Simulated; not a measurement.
An input:

Input:
```yaml
crystal:
  lattice:
    - [4.1487764749, 0.0, 0.0]
    - [-2.0743882374, 3.5929458219, 0.0]
    - [0.0, 0.0, 6.8089869883]
  atoms:
    - { symbol: In, position: [0.6666666667, 0.3333333333, 0.500206006] }
    - { symbol: In, position: [0.3333333333, 0.6666666667, 0.000206006] }
    - { symbol: P, position: [0.6666666667, 0.3333333333, 0.874793994] }
    - { symbol: P, position: [0.3333333333, 0.6666666667, 0.374793994] }
kpoints:
  mp_grid: { grid: [8, 8, 4] }
  band_path:
    path:
      - [[0.0, 0.0, 0.0], [0.5, 0.0, 0.0], [0.3333333333, 0.3333333333, 0.0], [0.0, 0.0, 0.0], [0.0, 0.0, 0.5], [0.5, 0.0, 0.5], [0.3333333333, 0.3333333333, 0.5], [0.0, 0.0, 0.5]]  # Γ-M-K-Γ-A-L-H-A
      - [[0.5, 0.0, 0.5], [0.5, 0.0, 0.0]]  # L-M
      - [[0.3333333333, 0.3333333333, 0.5], [0.3333333333, 0.3333333333, 0.0]]  # H-K
      - [VBM, CBM]
    npoints: 12
basis: { xc_grid: 2 }
hamiltonian:
  xc: pbesol
  pseudopotentials: { kind: paw }
scf:
  n_extra_bands: 8
  convergence: { dr2_threshold: 0.0000000001 }
  occupations: { method: fixed }
checkpoint: { write: static.run }
output:
  forces: true
  stress: true
  eigenvalues: true
  cutoff_correction: 700 eV
  dos:
    e_range: [-15.0, 12.0]
    de: 0.05
    nscf_kmesh: { grid: [12, 12, 6] }
    projected: { site_lists: { cell: [In, P] } }
```

Problem. How many symmetry operations and irreducible k-points will the run report?

Solution. 12 operations, 30 of 256 k-points.

Problem. With a cutoff of 420 eV, how many plane waves at Γ?

Solution. 1973.

It took roughly 50 core-seconds on shared server cores.

Space group P6_3mc (wurtzite). The first step of the workflow began from a Materials Project structure, measured or hypothetical; the Crystallography Open Database copy checked does not list it. It is not the phase usual at ambient conditions (space group No. 216). Symmetry was held in the PBEsol relaxation; its stability against distortions is not shown here.

Potentials: the later of the program's two PAW sets.

The program is a plane-wave DFT code.
